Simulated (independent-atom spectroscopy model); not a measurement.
# X-ray reflectivity of Ga₂O₃ / GaAs

Calculated: specular X-ray reflectivity by Parratt recursion with Névot-Croce roughness and Henke factors; no beam divergence or background; θ is the grazing angle of incidence, not 2θ. Photon energy 8047.8 eV; layers from the top.

| layer | density (g/cm³) | thickness (nm) | roughness of its top (nm) |
| --- | --- | --- | --- |
| Ga₂O₃ | 5.26 | 11.1 | 0.4 |
| GaAs | 5.32 | substrate | 0.26 |

(θ (°), log₁₀ R): (0.100, -0.01), (0.150, -0.01), (0.200, -0.01), (0.250, -0.02), (0.300, -0.07), (0.350, -0.78), (0.400, -1.25), (0.450, -1.60), (0.500, -1.87), (0.550, -2.06), (0.600, -2.22), (0.650, -2.38), (0.700, -2.54), (0.750, -2.71), (0.800, -2.86), (0.850, -3.00), (0.900, -3.10), (0.950, -3.19), (1.000, -3.28), (1.050, -3.38), (1.100, -3.50), (1.150, -3.62), (1.200, -3.73), (1.250, -3.82), (1.300, -3.88), (1.350, -3.94), (1.400, -4.01), (1.450, -4.10), (1.500, -4.21), (1.550, -4.31), (1.600, -4.40), (1.650, -4.47), (1.700, -4.52), (1.750, -4.57), (1.800, -4.63), (1.850, -4.72), (1.900, -4.82), (1.950, -4.92), (2.000, -5.01), (2.050, -5.06), (2.100, -5.10), (2.150, -5.14), (2.200, -5.21), (2.250, -5.29), (2.300, -5.40), (2.350, -5.50), (2.400, -5.58), (2.450, -5.63), (2.500, -5.66), (2.550, -5.70)

The reflectivity stays below one half from 0.35° on. Away from its ends the grid shows no minima deeper than 0.02 in log₁₀ R, and log₁₀ R is -5.7 at 2.55°.
